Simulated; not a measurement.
Name crystals whose computed values (the unnamed program at the PBE level (PAW)) fall in these windows: HSE06 gap (eV) 3.7 to 4.8; electron conductivity mass (mₑ) 0.36 to 0.46.



| crystal | HSE06 gap (eV) | electron conductivity mass (mₑ) |
|---|---|---|
| Li2S, anti-fluorite | 4.34 | 0.40 |
| Li2Se, anti-fluorite | 3.82 | 0.38 |
Others may fit too.

All cells were relaxed under the symmetry of their starts (and spin orders); stability against distortions was not tested throughout. Spin–orbit coupling is left out wherever it is not named.

Potentials: the later of the program's two PAW sets.
